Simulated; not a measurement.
P:
```cif
data_P8
_chemical_formula_sum 'P8'
_space_group_name_H-M_alt 'I4132'
_space_group_IT_number 214
_space_group_name_Hall 'I 4bd 2c 3'
_cell_length_a 6.09584
_cell_length_b 6.09584
_cell_length_c 6.09584
_cell_angle_alpha 90.000
_cell_angle_beta 90.000
_cell_angle_gamma 90.000
loop_
_atom_site_label
_atom_site_type_symbol
_atom_site_symmetry_multiplicity
_atom_site_Wyckoff_symbol
_atom_site_fract_x
_atom_site_fract_y
_atom_site_fract_z
_atom_site_occupancy
P1 P 8 a 0.12500 0.12500 0.12500 1
```
(The calculation used a cell of 4 atoms; values per cell refer to that cell.)

Relaxed with PBE.

Task: Which orbitals make up the states near the Fermi level in plane-wave PAW PBE?

Result: Within 0.5 eV of the Fermi level: P 3p 72 %, P 3s 23 %. Projections are on Löwdin-orthogonalised atomic valence shells; empty p or d shells of many metals are not among them.

Task: Tabulate the density of states.

Result: States/eV per cell of 4 atoms, in 0.25 eV bins, energy from the Fermi level.

```
E (eV)  total  P 3p  P 3s
------  -----  ----  ----
-7.85    1.19  0.73  0.45
-7.60    0.80  0.51  0.28
-7.35    0.62  0.41  0.20
-7.10    0.49  0.34  0.15
-6.85    0.39  0.28  0.10
-6.60    0.30  0.23  0.07
-6.35    0.23  0.18  0.04
-6.10    0.16  0.13  0.02
-5.85    6.01  5.87  0.01
-5.60    3.05  2.99  0.02
-5.35    5.88  5.76  0.03
-5.10    1.13  1.11  0.00
-4.85    0.00  0.00  0.00
-4.60    0.00  0.00  0.00
-4.35    0.00  0.00  0.00
-4.10    0.00  0.00  0.00
-3.85    0.00  0.00  0.00
-3.60    0.00  0.00  0.00
-3.35    0.00  0.00  0.00
-3.10    0.00  0.00  0.00
-2.85    0.85  0.75  0.09
-2.60    3.90  3.53  0.30
-2.35    5.42  4.30  1.02
-2.10    4.54  4.05  0.41
-1.85    3.95  3.62  0.25
-1.60    3.76  3.51  0.17
-1.35    1.28  1.22  0.03
-1.10    0.28  0.27  0.00
-0.85    0.10  0.09  0.00
-0.60    1.00  0.90  0.06
-0.35    4.05  3.35  0.54
-0.10    3.15  2.40  0.61
0.15     3.41  2.16  1.07
0.40     2.13  1.26  0.74
0.65     1.15  0.68  0.39
0.90     0.63  0.37  0.21
1.15     0.30  0.18  0.10
1.40     0.10  0.06  0.03
1.65     0.01  0.00  0.00
1.90     0.92  0.58  0.21
2.15     2.85  1.81  0.66
2.40     2.05  1.30  0.45
2.65     2.68  1.71  0.58
2.90     2.77  1.75  0.47
3.15     4.62  2.65  0.57
3.40     1.74  1.01  0.24
3.65     1.32  0.67  0.13
3.90     2.00  0.97  0.20
4.15     2.60  1.21  0.24
4.40     0.76  0.32  0.03
4.65     3.41  1.60  0.22
```

Space group I4_132. The start of the workflow was typed in or built on a structure type; neither database checked (COD, Materials Project) lists it. It is not the phase usual at ambient conditions (space group No. 64). The cell was relaxed with PBE under the symmetry of its start; whether a distortion lowers the energy is not shown. The volume moved by 35 % from the start of the relaxation.

Potentials: the earlier of the program's two PAW sets.
